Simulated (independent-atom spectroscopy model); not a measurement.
Model calculation of the refractive index n = 1 − δ + i β from Henke atomic scattering factors, independent atoms; the tables cover 30 eV to 30 keV.

The intended calculation: Cs₂NaCrCl₆, density 3.203 g/cm³, photon energy 8047.8 eV.

Question: This was typed. What does the program do?

```yaml
formula: Cs2NaCrCl6
density: 3.203   # g/cm3
photon_energy: 8.0478   # eV
```

Answer: It refuses the input: photon energy outside the tables. The energy was typed in keV where eV is read. The sound input gives δ = 9.193e-06 and β = 8.614e-07.
